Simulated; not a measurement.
Here is the system:

Nb₂SiN:
```yaml
crystal:
  lattice:
    - [3.19475, 0.00000, 0.00000]
    - [-1.59738, 2.76674, 0.00000]
    - [0.00000, 0.00000, 12.16165]
  atoms:
    - { symbol: Si, position: [0.33333, 0.66667, 0.75000] }
    - { symbol: Si, position: [0.66667, 0.33333, 0.25000] }
    - { symbol: Nb, position: [0.33333, 0.66667, 0.09370] }
    - { symbol: Nb, position: [0.66667, 0.33333, 0.59370] }
    - { symbol: Nb, position: [0.66667, 0.33333, 0.90630] }
    - { symbol: Nb, position: [0.33333, 0.66667, 0.40630] }
    - { symbol: N, position: [0.00000, 0.00000, 0.00000] }
    - { symbol: N, position: [0.00000, 0.00000, 0.50000] }
```

This is the PBEsol-relaxed structure.

### Question
All from PBEsol (plane waves, PAW), unless another level is named. Give the electronic character.

### Answer
metallic (no gap).

### Question
And the density of states at the Fermi level?

### Answer
0.45 states/eV per atom (mean over ±0.08 eV).

### Question
And the formation energy from the elements (no fitted shifts)?

### Answer
-0.84 eV/atom.

Space group P6_3/mmc. The start of the workflow was typed in or built on a structure type; neither database checked (COD, Materials Project) lists it. Its standing as an ambient phase is unchecked. The PBEsol relaxation kept the symmetry of its start; whether a distortion lowers the energy is not shown. The workflow began spin-polarised and lost its moments. The references are the lowest solids computed at this level, not always the standard phases (solids in place of the gases). Scalar-relativistic: spin–orbit coupling is off unless named, which matters more the heavier the elements.

Potentials: the earlier of the program's two PAW sets. The files were generated under PBE; for other functionals the program regenerates the frozen cores, and for LDA and PBEsol the local potential too.
